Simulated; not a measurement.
YCo$_{3}$B$_{2}$ in space group P6/mmm (No. 191; Y on 1a, Co on 3g, B on 2c) under volume change, PBE (plane waves, PAW), shape and atoms relaxed at each volume.

```tsv
V (Å³/atom)	E − E(relaxed) (meV/atom)	P (GPa)
9.905	…	…
10.231	28.1	14.57
10.558	…	…
10.884	0.0	0.00
11.211	6.0	-5.74
11.537	22.8	-10.65
11.864	48.9	-14.84
```

**Question.** Fill in the missing entries.

**Answer.** 
- 9.905, E − E(relaxed) (meV/atom): 67.0
- 9.905, P (GPa): 23.78
- 10.558, E − E(relaxed) (meV/atom): 6.7
- 10.558, P (GPa): 6.72

**Question.** What does a third-order Birch–Murnaghan fit give for V₀, B₀ and B′?

**Answer.** V₀ = 10.88 Å³/atom, B₀ = 207 GPa, B′ = 4.2.

The workflow started from a Materials Project entry (that database holds measured and hypothetical structures alike); the Crystallography Open Database files this formula in space group No. 191, but the cells were not matched. Whether it is the stable phase at ambient conditions was not checked. Symmetry was held in the PBE relaxation; of distortions, only those at the zone centre were tested. The workflow began spin-polarised and lost its moments.

Potentials: the later of the program's two PAW sets.
